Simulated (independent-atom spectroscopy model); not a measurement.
Angle-resolved photoemission from 1.2 nm La on SiO₂

Model calculation of the angle-resolved photoelectron peak ratio of a uniform film on a substrate, with effective attenuation lengths from TPP-2M inelastic mean free paths (nominal band gaps) corrected for elastic scattering by the single-scattering albedo, Dirac-Hartree-Slater cross sections, magic-angle geometry in the dipole approximation. Angles are from the surface normal. Film La (5.68 g/cm³) on SiO₂ (2.2 g/cm³), photon energy 1486.7 eV, peaks La 3d5/2 (film) and O 1s (substrate).

Attenuation lengths: 1.21 nm for the film peak in the film, 1.64 nm for the substrate peak in the film and 2.59 nm in the substrate.

The ratio is R = R∞·[1 − exp(−d/(L_f cos θ))]/exp(−d/(L_s cos θ)), with L_f and L_s the first two lengths and R∞ = 2.465 the ratio of the bulk signals, which holds the third.

```tsv
emission angle (°)	film/substrate ratio
0	3.21
10	3.28
20	3.49
30	3.90
40	4.64
45	5.21
50	6.03
55	7.24
```
